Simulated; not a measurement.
**Li₂ZrN₂: vacancy migration on the N sublattice**

Level of theory: DFT PBE, scalar-relativistic, plane waves, PAW. The runs took a 420 eV cutoff, a Γ-centred 4×4×4 mesh and Gaussian smearing (0.05 eV). No spin polarisation.

The perfect supercell:

```yaml
crystal:
  lattice:
    - [-1.64316, 2.84603, -5.46759]
    - [-1.64316, 2.84603, 5.46759]
    - [6.57263, 0.00000, 0.00000]
  atoms:
    - { symbol: Li, position: [0.97556, 0.35777, 0.33333] }
    - { symbol: Li, position: [0.47556, 0.85777, 0.33333] }
    - { symbol: Li, position: [0.97556, 0.35777, 0.83333] }
    - { symbol: Li, position: [0.47556, 0.85777, 0.83333] }
    - { symbol: Li, position: [0.02444, 0.64223, 0.16667] }
    - { symbol: Li, position: [0.52444, 0.14223, 0.16667] }
    - { symbol: Li, position: [0.02444, 0.64223, 0.66667] }
    - { symbol: Li, position: [0.52444, 0.14223, 0.66667] }
    - { symbol: Zr, position: [0.50000, 0.50000, 0.00000] }
    - { symbol: Zr, position: [0.00000, 0.00000, 0.00000] }
    - { symbol: Zr, position: [0.50000, 0.50000, 0.50000] }
    - { symbol: Zr, position: [0.00000, 0.00000, 0.50000] }
    - { symbol: N, position: [0.77800, 0.55534, 0.33333] }
    - { symbol: N, position: [0.27800, 0.05534, 0.33333] }
    - { symbol: N, position: [0.77800, 0.55534, 0.83333] }
    - { symbol: N, position: [0.27800, 0.05534, 0.83333] }
    - { symbol: N, position: [0.22200, 0.44466, 0.16667] }
    - { symbol: N, position: [0.72200, 0.94466, 0.16667] }
    - { symbol: N, position: [0.22200, 0.44466, 0.66667] }
    - { symbol: N, position: [0.72200, 0.94466, 0.66667] }
```

Atom 13 (N) is removed, leaving a vacancy without charge, and atom 17 jumps 3.09 Å into it. The vacancy and the half-way point are each relaxed at fixed cell, keeping their symmetry. The supercell is small, and one in 8 of its N atoms is missing. The vacancy cell reads metallic on the mesh, and any unpaired electron is treated without spin.

(1) How high does the half-way point lie?

Results:

(1) 3.43 eV above the relaxed vacancy, with the jumping atom 0.00 Å off the straight line, where the cell's symmetry pins it, so a bent path, which could be lower, wasn't tried. This is the barrier if that point is a first-order saddle, which wasn't checked.

Cost: 2 runs of about 13 core-minutes in all, on Arm Neoverse V1 (shared hosts).